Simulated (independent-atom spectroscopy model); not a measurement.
# X-ray reflectivity of Si / CdTe / TiN / GaN / Al₂O₃

Simulated: specular X-ray reflectivity by Parratt recursion with Névot-Croce roughness and Henke factors; no beam divergence or background; θ is the grazing angle of incidence, not 2θ. Photon energy 6930.3 eV; layers from the top.

| layer | density (g/cm³) | thickness (nm) | roughness of its top (nm) |
| --- | --- | --- | --- |
| Si | 2.01 | 3.5 | 0.38 |
| CdTe | 5.26 | 10.9 | 0.13 |
| TiN | 4.79 | 3.83 | 0.24 |
| GaN | 5.31 | 3.41 | 0.95 |
| Al₂O₃ | 3.95 | substrate | 0.46 |

| θ (°) | log₁₀ R |
| --- | --- |
| 0.1 | -0.02 |
| 0.15 | -0.04 |
| 0.2 | -0.06 |
| 0.25 | -0.09 |
| 0.3 | -0.16 |
| 0.35 | -0.46 |
| 0.4 | -1.04 |
| 0.45 | -1.45 |
| 0.5 | -1.65 |
| 0.55 | -2.06 |
| 0.6 | -2.81 |
| 0.65 | -3.23 |
| 0.7 | -3.07 |
| 0.75 | -3.24 |
| 0.8 | -3.61 |
| 0.85 | -3.93 |
| 0.9 | -4.31 |
| 0.95 | -4.29 |
| 1 | -3.70 |
| 1.05 | -3.44 |
| 1.1 | -3.45 |
| 1.15 | -3.68 |
| 1.2 | -3.90 |
| 1.25 | -3.70 |
| 1.3 | -3.50 |
| 1.35 | -3.49 |
| 1.4 | -3.63 |
| 1.45 | -3.82 |
| 1.5 | -3.88 |
| 1.55 | -3.85 |
| 1.6 | -3.89 |
| 1.65 | -4.03 |
| 1.7 | -4.18 |
| 1.75 | -4.20 |
| 1.8 | -4.18 |
| 1.85 | -4.27 |
| 1.9 | -4.51 |
| 1.95 | -4.89 |
| 2 | -5.12 |
| 2.05 | -5.05 |

The reflectivity stays below one half from 0.35° on. Away from its ends the grid shows 5 minima deeper than 0.02 in log₁₀ R, and log₁₀ R is -5.1 at 2.05°.
